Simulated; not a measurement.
A starting guess for LiCu₂P₂:

```
CELL_PARAMETERS angstrom
     -1.94350     1.94350     4.77500
      1.94350    -1.94350     4.77500
      1.94350     1.94350    -4.77500
ATOMIC_POSITIONS crystal
  P  0.38800 0.38800 0.00000
  P  0.61200 0.61200 0.00000
  Cu 0.75000 0.25000 0.50000
  Cu 0.25000 0.75000 0.50000
  Li 0.00000 0.00000 0.00000
```

Problem. What pressure and largest force component does r²SCAN in a plane-wave PAW code find here?

Solution. -2.0 GPa and 0.30 eV/Å.

Problem. Cell and atoms are relaxed under the start's symmetry. What changes?

Solution. The volume shrinks by 2.1 % and the energy changes by -3 meV/atom; space group I4/mmm. Structure at the end of this first relaxation, on a coarse k-mesh:
```
CELL_PARAMETERS angstrom
     -1.93138     1.93138     4.73566
      1.93138    -1.93138     4.73566
      1.93138     1.93138    -4.73566
ATOMIC_POSITIONS crystal
  P  0.38690 0.38690 0.00000
  P  0.61310 0.61310 0.00000
  Cu 0.75000 0.25000 0.50000
  Cu 0.25000 0.75000 0.50000
  Li 0.00000 0.00000 0.00000
```

The workflow started from an entry of the Crystallography Open Database (COD). Its standing as an ambient phase is unchecked. Symmetry was held in the r²SCAN relaxation; its stability against distortions is not shown here. The run is not spin-polarised.

Potentials: the later of the program's two PAW sets.
